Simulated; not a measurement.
# From a trial cell to the properties of PtS-type AcSe

Method: PBEsol, scalar-relativistic; no spin polarisation; PAW, 600 eV, 8×8×4 k-mesh, Gaussian smearing of 0.05 eV. The datasets are the program's generated set soft_2.

The start was a prototype's sites filled with these elements, not a measured cell.

Starting cell:

```cif
data_structure
_symmetry_space_group_name_H-M 'P 1'
_symmetry_Int_Tables_number 1
_cell_length_a 5.1836
_cell_length_b 5.1836
_cell_length_c 6.4536
_cell_angle_alpha 90.000
_cell_angle_beta 90.000
_cell_angle_gamma 90.000
_cell_volume 173.41
loop_
_atom_site_label
_atom_site_type_symbol
_atom_site_fract_x
_atom_site_fract_y
_atom_site_fract_z
_atom_site_occupancy
Ac1 Ac 0.00000 0.50000 0.00000 1
Ac2 Ac 0.50000 0.00000 0.50000 1
Se1 Se 0.00000 0.00000 0.25000 1
Se2 Se 0.00000 0.00000 0.75000 1
```

The first steps of the search for zero pressure:

```csv
run,level,k-mesh,kind,V (Å³/atom),P (GPa),gap on the mesh (eV)
1,PBEsol,4×4×4,fixed cell,43.35,-0.2,metal
```

(1) At which volume does PBEsol reach zero pressure?

Answer:

(1) 41.48 Å³/atom, about 4.3 % under the start.

The steps that followed:

```csv
run,level,k-mesh,kind,V (Å³/atom),P (GPa),E − E(final) (meV/atom),gap on the mesh (eV)
2,PBEsol,4×4×4,"shape and atoms relaxed, volume fixed",43.35,-1.1,–,metal
3,PBEsol,4×4×4,"shape and atoms relaxed, volume fixed",43.02,-1.0,–,metal
4,PBEsol,4×4×4,"shape and atoms relaxed, volume fixed",41.58,0.4,–,metal
5,PBEsol,4×4×4,"shape and atoms relaxed, volume fixed",41.95,0.0,–,metal
6,PBEsol,8×8×4,"shape and atoms relaxed, volume fixed",41.95,-0.5,0.7,metal
7,PBEsol,8×8×4,"shape and atoms relaxed, volume fixed",41.79,-0.3,0.3,metal
8,PBEsol,8×8×4,"shape and atoms relaxed, volume fixed",41.48,0.0,0.0,metal
```

The final structure (symmetry read at 0.01 Å). It takes space group P4_2/mmc (No. 131, tetragonal). The conventional cell has a = 4.602 Å, b = 4.602 Å, c = 7.835 Å, α = 90.00°, β = 90.00°, γ = 90.00°. Ac (site symmetry mmm) has 4 Se at 3.02 Å as nearest neighbours. Se (site symmetry -4m2) has 4 Ac at 3.02 Å as nearest neighbours. (Neighbours are counted to 15 % beyond the shortest distance.)

At the final geometry the gap, band path included, is zero (metallic). Against the elements' standard states, run alike and uncorrected, the formation energy is -1.38 eV/atom. The runs in the table took roughly 15 core-minutes.

**What lies behind the numbers.**

A formal count (Ac³⁺, Se²⁻) leaves 1 electron a formula unit beyond the anions' closed shells. It goes into the bands above the anion p states, which fits the metal found.

No spin–orbit coupling, a notable omission for heavy elements.
